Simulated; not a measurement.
Input file for the program:

Input:
```yaml
crystal:
  lattice:
    - [1.924900718, 1.1113419477, 6.3231901043]
    - [-1.924900718, 1.1113419477, 6.3231901043]
    - [0.0, -2.2226838954, 6.3231901043]
  atoms:
    - { symbol: Mn, position: [0.0, 0.0, 0.0] }
    - { symbol: Br, position: [0.7462442269, 0.7462442269, 0.7462442269] }
    - { symbol: Br, position: [0.2537557731, 0.2537557731, 0.2537557731] }
kpoints:
  mp_grid: { grid: [8, 8, 8] }
hamiltonian:
  xc: r2scan
  dispersion: d4
  pseudopotentials: { kind: paw }
magnetization: { spin_polarized: true }
scf:
  occupations: { method: gaussian, width: 0.02 }
checkpoint: { read: static.run }
output: { write_density: true, elf: true, volumetric_format: npy }
basis: { fft_grid_basis: typed }
```

Output (shortened):

```
Pseudopotential: Mn, paw, valence charge 15
Pseudopotential: Br, paw, valence charge 7
Functional definition: r2SCAN
Crystal: 3 atoms, lattice volume = 81.160 Å³
Basis set: ecut = 500 eV, 2033 PW (Γ), exchange–correlation on 200×200×200 points (64 copies of the dense FFT grid, shifted against one another)
Bands: 25, of which v1, the nominal top of the filled ones, is band 15 counted from 1 (14 counted from 0)
Symmetry: 12 space group operations
Space group: R-3m (ITA 166), of the structure as read, at distance tolerance 4.3e-5 Å
k-points: 65 of 512
Stability of the state it starts from, as read at its close in the collinear treatment (another_mixer)
Start: spin-polarised; this step starts from the density that it was given
iter 1 solved again at ethr=2.38e-7 eV; its pass at ethr=3.10e-3 eV (dr2=6.91e-5 eV) is discarded
SCF iter   1: F=—  HF=-9493.731784 eV  |F-HF|=—  |Δ(HF+E_count)|=         —  Δρ=5.38e-7 (↑5.38e-7 ↓3.86e-7)  dr2=1.23e-10  dr2_τ=1.07e-11  dr2_m=1.15e-10  M=5.000 μB ∫|m|=5.002 μB  β_m=1.20  ethr=2.38e-7  ⟨swp⟩=4.1  Hψ=27279  notcnv=0
preconditioner: auto → none
SCF iter   2: F=-9493.731784 eV  HF=-9493.731784 eV  |F-HF|=1.22e-10  |Δ(HF+E_count)|=   4.19e-9  Δρ=4.48e-7 (↑4.48e-7 ↓4.00e-7)  dr2=2.74e-11  dr2_τ=1.31e-11  dr2_m=1.29e-10  M=5.000 μB ∫|m|=5.002 μB  ethr=1.00e-12  ⟨swp⟩=6.8  Hψ=13928  notcnv=0
SCF 1 converged in 2 iterations: F = -9493.731784 eV  dr2 = 2.74e-11
Stability not checked (another_mixer)
SCF converged after 2 iterations
Magnetization: 5.0000 μB (17.0000 up, 12.0000 down)
Absolute magnetization: 5.0015 μB (∫|ρ↑−ρ↓|, with the PAW one-centre terms)
Spin contamination: 0.0086 ħ² per cell (⟨S²⟩ above its minimum at these occupations)
Per-site moments (μB) at R_I (Å): [(4.514912094074429, 1.108318592893611), (0.09031609188644808, 1.1083185928936115), (0.09031609188644767, 1.108318592893611)]
Free energy (F): -9493.731784 eV
Harris-Foulkes:  -9493.731784 eV  (|F-HF|=1.22e-10)
Internal energy: -9493.731784 eV  (E = F + TS)
E sigma→0 (E₀):  -9493.731784 eV
Fermi energy:    5.564980 eV
--- Per-component energies (eV) ---
  E_band       = -434.614302
  E_kinetic    = 566.230766
  E_local      = -3708.361785  (includes V_loc(G=0)·N_el)
  E_nonlocal   = 397.279497
  E_hartree    = 1512.188319
  E_xc         = -607.878261
  E_vxc        = -385.091427  (∫ρ·V_xc dr)
  E_paw        = -5860.540434  (= ΣΔE_a)
  E_vpaw       = -351.108674  (= ΣTr[D̂ρ^β])
  E_aug_tail   = -0.000005  (compensation charges beyond the density's cutoff)
  E_vtau       = 22.060857  (kinetic-family band-sum trace: ∫τ·v_τ [+ j·A + Jᵃ·Aᵃ] dr)
  E_ewald      = -1791.741283
  E_disp       = -0.309167  (pairwise vdW)
  E_core_change = -0.599431  (= ΣΔE_core)
  E_smearing   =  0.000000  (= −TS)
  E_closure    =  0.000000  (closes the sum)
  Σ components = -9493.731784   (vs F -9493.731784, Δ=0.00e0)
  [band-id]    e_kinetic+e_local+e_nonlocal+2·e_hartree+e_vxc+e_vpaw+e_augmentation_tail+e_vtau = -434.614133   (vs E_band -434.614302, Δ=1.69e-4)
--- Band table (eV; the first three rows and the last of 130) ---
  k-point 0 ↑: bands = ["-80.2098", "-47.7033", "-47.6991", "-47.6991", "-11.1998", "-10.5142", "-0.6341", "0.5135", "0.5135", "1.7554", "1.7554", "2.1444", "2.9538", "2.9538", "3.0862", "4.2354", "4.2354", "7.9331", "9.6560", "12.5767", "12.5767", "14.6048", …
  k-point 1 ↑: bands = ["-80.2098", "-47.7032", "-47.6996", "-47.6992", "-11.1208", "-10.4918", "-0.4904", "0.4314", "0.5457", "1.5528", "1.6680", "2.0161", "2.6677", "2.9260", "3.0007", "3.9459", "4.1593", "8.5891", "10.2973", "11.8837", "12.9083", …
  k-point 2 ↑: bands = ["-80.2097", "-47.7031", "-47.7007", "-47.6995", "-10.9143", "-10.4427", "-0.1635", "0.2988", "0.6024", "0.7589", "1.5520", "1.9038", "2.2732", "2.6045", "2.7304", "3.7605", "4.0605", "9.5486", "10.6850", "12.2405", "13.3467", …
  k-point 64 ↓: bands = ["-73.8362", "-41.3516", "-41.3516", "-41.3503", "-10.9223", "-10.5357", "0.6497", "1.9708", "2.1834", "2.1834", "2.9943", "2.9943", "7.2978", "7.2978", "7.4236", "8.3132", "8.3132", "10.3701", "10.5265", "13.6945", "13.7847", …
```

Cost: roughly 21 core-seconds on shared cores.

The first step of the workflow began from a Materials Project structure, measured or hypothetical; the Crystallography Open Database copy checked does not list it. COD files the formula under space group No. 164. Its standing as an ambient phase is unchecked. The r²SCAN+D4 relaxation kept the symmetry of its start; its stability against distortions is not shown here. Magnetic state: the run started spin-polarised and ended ferromagnetic. This was not the lowest of the 4 collinear orders compared on coarse meshes: the three antiferromagnetic ones came out slightly lower (−3164.5777 to −3164.5782 eV/atom against −3164.5772), and the ferromagnet was kept as a near tie. Other orbital occupations within this spin state were not tried. No Hubbard U is applied. Spin–orbit coupling is left out wherever it is not named.

Potentials: the later of the program's two PAW sets.

The program is a plane-wave DFT code.
